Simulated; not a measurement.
# La7Rh3: gradients before and after relaxing the atoms

Start: a Materials Project structure (computed, not necessarily an observed phase), atoms as given.

Space group P6_3mc (No. 186); a = 10.3159, c = 6.4882 Å, γ = 120.00°.

```
site  Wyckoff  site symmetry       x       y       z
 La1       2b            3m.  0.6667  0.3333  0.5671
 La3       6c            .m.  0.8749  0.7498  0.7641
 La9       6c            .m.  0.4578  0.9156  0.5931
  Rh       6c            .m.  0.1900  0.3799  0.8562
```

One atom of each set is listed.

The numbers come from a DFT calculation (PBE, plane waves and PAW, scalar-relativistic, 420 eV cutoff, Γ-centred 4×4×5 k-points, Fermi–Dirac smearing 0.05 eV).

The largest force at the start is 0.18 eV/Å. Relaxing the ions at fixed cell moves them by 0.153 Å at most (atom 18, Rh) and 0.119 Å rms. End positions:

La1 (0.6667, 0.3333, 0.5598)
La3 (0.8747, 0.7495, 0.7858)
La9 (0.4607, 0.9214, 0.5968)
Rh (0.1880, 0.3760, 0.8333)

| site | moved (Å) | first shell before | first shell after | V_zz before (10²¹ V/m²) | η before |
| --- | --- | --- | --- | --- | --- |
| La1 | 0.047 | 3 Rh at 2.90 Å | 3 Rh at 2.98 Å | -2.16 | 0.00 |
| La3 | 0.141 | 3 Rh at 2.89–3.05 Å | 3 Rh at 2.98–3.14 Å | 6.08 | 0.80 |
| La9 | 0.057 | 2 Rh at 2.95 Å, angle 97° | 2 Rh at 2.89 Å, angle 102° | 8.39 | 0.58 |
| Rh | 0.153 | 6 La at 2.89–3.05 Å | 6 La at 2.89–3.14 Å | 7.68 | 0.33 |

(1) What are V_zz and η after the relaxation?

Results:

(1) 

| site | V_zz after | η after | change of V_zz |
| --- | --- | --- | --- |
| La1 | -4.05 | 0.00 | -1.89 |
| La3 | 6.70 | 0.52 | +0.62 |
| La9 | 7.56 | 0.67 | -0.83 |
| Rh | 7.27 | 0.80 | -0.41 |

The largest change of V_zz is on La1, from -2.16 to -4.05. The whole tensor moves most on Rh, by 5.30 along its most changed direction. In per cent, |V_zz| changes by -10 to +88 on La, -5 on Rh (all sites that start above 2). On Rh, La3 V_xx and V_yy change places (or their axes turn by over 50°), so the two values of η hide a larger change.

The run finds no gap above 0.1 eV (a metal, or nearly one), so the gradients can move by 10 % or more with the k-mesh. Without spin–orbit coupling (the program notes it for La and Rh) the gradients can shift by some per cent, and by up to a factor of two, as the program warns. With these PAW files V_zz is typically within 2 to 3 % of all-electron values, but misses above 10 % occur on Rh.

Of two timed runs behind this (inputs of 20 atoms), the shorter took 2.7 min of wall time and the longer 11 min, on 2 threads of Arm Neoverse V1. Launch command: `dft run input.yaml --threads 2 --pin off --max-ram 5120MiB --backend cpu --events-out ev --progress --plain --runs-dir out`. The hosts were shared, and the program was a development build.
